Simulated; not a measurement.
Starting cell, TiO2 (anatase):

```
CELL_PARAMETERS angstrom
     -1.86965     1.86965     4.72756
      1.86965    -1.86965     4.72756
      1.86965     1.86965    -4.72756
ATOMIC_POSITIONS crystal
  Ti 0.75000 0.25000 0.50000
  Ti 0.00000 0.00000 0.00000
  O  0.95798 0.45798 0.50000
  O  0.79202 0.79202 0.00000
  O  0.54202 0.04202 0.50000
  O  0.20798 0.20798 0.00000
```

A phonon eigenvector at Γ is frozen into this cell: atom i moves by Q times the vector below, so Q is the largest atomic displacement, in Å. The cell is held. It is one choice among 2 degenerate patterns.

```csv
atom,x,y,z
Ti1,0.000,-1.000,0.000
Ti2,0.000,1.000,0.000
O3,0.000,-0.371,0.000
O4,0.000,0.371,0.000
O5,0.000,0.084,0.000
O6,0.000,-0.084,0.000
```

Calculation: LDA (plane waves to 420 eV, PAW, scalar-relativistic). k mesh 12×12×12 (Γ-centred), Fermi-Dirac smearing 0.05 eV. The energy includes the smearing's −TS. The relaxation of TiO2 began in C2/c and ended in this group. TiO2 is run without spin polarisation. TiO2 was relaxed with its symmetry unable to fall. ΔE is measured from the undisplaced structure.

```json
[
 {"Q (Å)": "-0.180", "ΔE (meV/cell)": "225.7"},
 {"Q (Å)": "-0.150", "ΔE (meV/cell)": "138.5"},
 {"Q (Å)": "-0.120", "ΔE (meV/cell)": "78.6"},
 {"Q (Å)": "-0.090", "ΔE (meV/cell)": "withheld"},
 {"Q (Å)": "-0.060", "ΔE (meV/cell)": "16.1"},
 {"Q (Å)": "-0.030", "ΔE (meV/cell)": "3.8"},
 {"Q (Å)": "0.000", "ΔE (meV/cell)": "0.0"},
 {"Q (Å)": "0.030", "ΔE (meV/cell)": "3.8"},
 {"Q (Å)": "0.060", "ΔE (meV/cell)": "16.1"},
 {"Q (Å)": "0.090", "ΔE (meV/cell)": "withheld"},
 {"Q (Å)": "0.120", "ΔE (meV/cell)": "78.6"},
 {"Q (Å)": "0.150", "ΔE (meV/cell)": "138.5"},
 {"Q (Å)": "0.180", "ΔE (meV/cell)": "225.7"}
]
```

Fit an even polynomial form (powers 2, 4, 6) to the given rows and predict ΔE at Q = -0.090.

Least squares on the 11 given rows: ΔE = (4136)·Q² + (95280)·Q⁴ + (-245000)·Q⁶, in meV/cell with Q in Å; root-mean-square residual 0.01 meV/cell. At -0.090 the fit gives 39.6 meV/cell; the calculation gives 39.6 meV/cell, the same to the digits shown. The quadratic term alone would give 33.5 meV/cell.

(A displaced cell: forces are minus the slopes of the energy, force constants its curvatures, and phonons follow from these.)
